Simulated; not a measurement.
**HfO$_{2}$, first-principles data**

HfO$_{2}$:
```
HfO2
1.0
    3.23976     0.00000     0.00000
   -1.61988     2.80571     0.00000
    0.00000     0.00000     4.66381
Hf O
1 2
Direct
  0.00000   0.00000   0.00000
  0.33333   0.66667   0.20843
  0.66667   0.33333   0.79157
```

Space group P-3m1 (No. 164), CdI2 type; conventional cell a = 3.240 Å, b = 3.240 Å, c = 4.664 Å, α = 90.00°, β = 90.00°, γ = 120.00°.

Method: the unnamed program at the PBE+D3(BJ) level (PAW). Geometry: relaxed at this level of theory. Other levels are named where they apply.

### Cell and energy

```json
{
  "volume_per_atom": "14.13 Å³",
  "density": "8.24 g/cm³",
  "Formation energy from the elements (no fitted shifts)": "-3.20 eV/atom"
}
```

### Electronic structure

```json
{
 "band_gap": "4.48 eV (indirect)",
 "valence_band_maximum": "on the K–Γ line, 66 % of the way from K",
 "conduction_band_minimum": "at M (3 equivalent valleys)",
 "smallest_direct_gap_on_the_standard_path": "4.88 eV",
 "electron_effective_mass": "1.1, 1.4, 3.5 mₑ (principal values)",
 "Electron effective mass with spin–orbit coupling": "1.1, 1.4, 3.4 mₑ (principal values)",
 "hole_effective_mass": "2.1, 2.3, 3.0 mₑ (principal values)",
 "Hole effective mass with spin–orbit coupling": "2.1, 2.3, 3.0 mₑ (principal values)",
 "Gap with spin–orbit coupling": "4.48 eV"
}
```

### Mechanics

```json
{
  "Bulk modulus (Birch–Murnaghan fit)": "28.8 GPa",
  "Pressure derivative B′": "12.2"
}
```

The cell is a constructed one: a structure type filled with these elements; neither database checked (COD, Materials Project) lists it. It is not the phase usual at ambient conditions (space group No. 14, 29). The cell was relaxed with PBE+D3(BJ) under the symmetry of its start; whether a distortion lowers the energy is not shown. The run is not spin-polarised. The references are the lowest solids computed at this level, not always the standard phases (solids in place of the gases). Scalar-relativistic: spin–orbit coupling is off unless named, which matters more the heavier the elements.

Potentials: the earlier of the program's two PAW sets.
